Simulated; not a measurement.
The relaxed structure here is a generated cell of ZnCu2SnS4: the first start was made by a random draw of sites in a space group, and the end was not matched to a known phase here, so it may be hypothetical. Known forms of ZnCu2SnS4 include space group No. 82.

A relaxed structure of ZnCu$_{2}$SnS$_{4}$. Computed with PBEsol (plane waves to 420 eV, PAW, scalar-relativistic).

```
CELL_PARAMETERS angstrom
     -2.62691     2.72815     6.60496
      2.62691    -2.72815     6.60496
      2.62691     2.72815    -6.60496
ATOMIC_POSITIONS crystal
  Cu 0.17538 0.67538 0.50000
  Cu 0.82462 0.32462 0.50000
  S  0.66498 0.16498 0.50000
  S  0.33502 0.83502 0.50000
  S  0.50000 0.19593 0.69593
  S  0.50000 0.80407 0.30407
  Sn 0.00000 0.00000 0.00000
  Zn 0.00000 0.50000 0.50000
```

### Question
Determine the symmetry and give the standard cell with its independent sites.

### Answer
Space group Immm (No. 71); a = 5.254 Å, b = 5.456 Å, c = 13.210 Å, α = 90.00°, β = 90.00°, γ = 90.00°

```csv
atom,site,symmetry,x,y,z
Cu,4j,mm2,0.5000,0.0000,0.1754
S,4j,mm2,0.0000,0.5000,0.1650
S,4f,2mm,0.1959,0.5000,0.0000
Sn,2a,mmm,0.0000,0.0000,0.0000
Zn,2b,mmm,0.5000,0.0000,0.0000
```

### Question
Give the shortest distances between elements (the closest pairs, up to four, under 3.6 Å).

### Answer
S–S 2.06 Å; Cu–S 2.11 Å; Cu–Zn 2.32 Å; Sn–Zn 2.63 Å.

```json
{
 "volume_per_atom": "23.67 Å³",
 "band_gap": "zero (metallic)",
 "Density of states at the Fermi level": "about 0.27 states/eV/atom (0.05 eV Fermi–Dirac broadening, 12×12×12 k-mesh)"
}
```

The relaxed cell holds bonded S–S pairs (2.06 Å). No spin polarisation in the result.

The run could not lose the symmetry of its start: the end is stationary, and may be a saddle point rather than a minimum.
